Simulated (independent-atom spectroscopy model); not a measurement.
# Ho₃Al₂Ni₆: electron backscattering and penetration

Material: Ho₃Al₂Ni₆, density 8.709 g/cm³ (from a DFT-relaxed cell). Monte Carlo simulation with 6000 electron tracks, free-atom Dirac elastic cross sections and the Joy-Luo stopping power; no straggling, secondaries or channelling.

Beam tilt 0° from the normal.

```tsv
beam (keV)	backscatter coefficient	mean exit energy / beam energy	depth holding 99 % of tracks (nm)	median deposition depth (nm)	radius holding 90 % of exits (nm)
15	0.37	0.73	670	200	360
20	0.38	0.73	1100	320	570
25	0.38	0.72	1500	460	850
```

Run: 1.9 s of CPU time on 1 thread of Intel(R) Xeon(R) Processor @ 2.60GHz (shared host), peak memory 0.87 GiB.
